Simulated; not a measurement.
Ti2NOSe:
```yaml
crystal:
  lattice:
    - [3.09250, 0.00000, 0.00000]
    - [-1.54625, 2.67818, 0.00000]
    - [0.00000, 0.00000, 36.00000]
  atoms:
    - { symbol: O, position: [0.00000, 0.00000, 0.43019] }
    - { symbol: Ti, position: [0.33333, 0.66667, 0.45447] }
    - { symbol: N, position: [0.66667, 0.33333, 0.48917] }
    - { symbol: Ti, position: [0.00000, 0.00000, 0.52123] }
    - { symbol: Se, position: [0.33333, 0.66667, 0.56981] }
```
The layer is periodic in x and y and isolated along z.

Relaxed with r²SCAN+D4. Special points in fractions of this cell's reciprocal vectors: Γ (0.000, 0.000, 0.000); M (0.500, 0.000, 0.000); K (0.333, 0.333, 0.000).

Task: List the band energies nearest the Fermi level at these points for the unnamed program at the r²SCAN+D4 level (PAW).

Result: In eV from the Fermi level; about four levels below and three above (degenerate sets whole), none deeper than 8.9 eV; points with the same levels are listed once.

| k | below | above |
|---|---|---|
| Γ | -4.79 -3.70 -3.70 -2.94 | 0.08 0.08 0.58 0.58 |
| M | -4.33 -2.83 -0.97 -0.71 | 1.21 1.48 1.68 |
| K | -4.58 -4.49 -3.89 -3.01 | 0.74 0.77 1.58 |

Space group P3m1 (Janus MXene-type). The layer was typed in or built on a layer type; whether it exists free-standing was not checked. The cell was relaxed with r²SCAN+D4 under the symmetry of its start; its stability against distortions is not shown here. The workflow began spin-polarised and lost its moments. The compound may be a true metal, but semilocal functionals without U, or a wrong spin order, can also close a gap. Spin–orbit coupling is left out wherever it is not named.

Potentials: the later of the program's two PAW sets.
